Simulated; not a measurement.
Si₃N₄ (P6_3/m), relaxed with PBEsol (plane waves, PAW): a = b = 7.6247 Å, c = 2.9105 Å, α = β = 90.00°, γ = 120.00°.

* **gap (eV)**: 4.19
* **ΔH_f (eV/atom)**: -1.21
* **B₀ by P(V) fit (GPa)**: 241
* **K_Hill (GPa)**: 242
* **G_Hill (GPa)**: 118
* **ε∞**: 4.32
* **ε0**: 8.26
* **highest Γ mode, no LO–TO term (cm⁻¹)**: 1040
* **electron conductivity mass (mₑ)**: 0.49
* **Θ_D (K)**: 924

Question: The same phase is relaxed and computed with r²SCAN in the same code. What are the cell and these values now?

Answer: a = 7.606 Å, b = 7.606 Å, c = 2.906 Å, α = 90.00°, β = 90.00°, γ = 120.00°.

- gap (eV): 4.99
- ΔH_f (eV/atom): -1.27
- B₀ by P(V) fit (GPa): 254
- K_Hill (GPa): 255
- G_Hill (GPa): 131
- ε∞: 4.00
- ε0: 7.70
- highest Γ mode, no LO–TO term (cm⁻¹): 1068
- electron conductivity mass (mₑ): 0.49
- Θ_D (K): 974

All cells were relaxed under the symmetry of their starts (and spin orders); stability against distortions was not tested throughout.

Potentials: the later of the program's two PAW sets.

The program is a plane-wave DFT code.

Formation energies count from the lowest solids of the elements computed at the same level, not from gases.
